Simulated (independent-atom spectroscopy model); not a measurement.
Simulated ion backscattering from a thin film (Rutherford cross sections with L'Ecuyer screening, mean atomic weights, no energy loss or resonances); ideal resolution, and atoms about as light as the ion give no peak. Conditions: 1.5 MeV ⁴He ions, scattering angle 170°.

Problem. Which composition gives this spectrum?

| energy (keV) | relative intensity |
| --- | --- |
| 379 | 7.4 |
| 1052 | 56.0 |
| 1144 | 100.0 |

In this model the signal per atom, relative to the largest, is 0.0369 for the peak at 379, 0.560 for the peak at 1052, 1.00 for the peak at 1144.

A. Sc₃NiC₄
B. ScNiC₂
C. Sc₂Ni₂C
D. Sc₂Ni₃C

Solution. B. Assignments: 379 C, 1052 Sc, 1144 Ni. Intensity over signal per atom gives C 7.4/0.0369 ≈ 200, Sc 56.0/0.560 ≈ 100, Ni 100.0/1.00 ≈ 100, in the ratio 2 : 1 : 1.
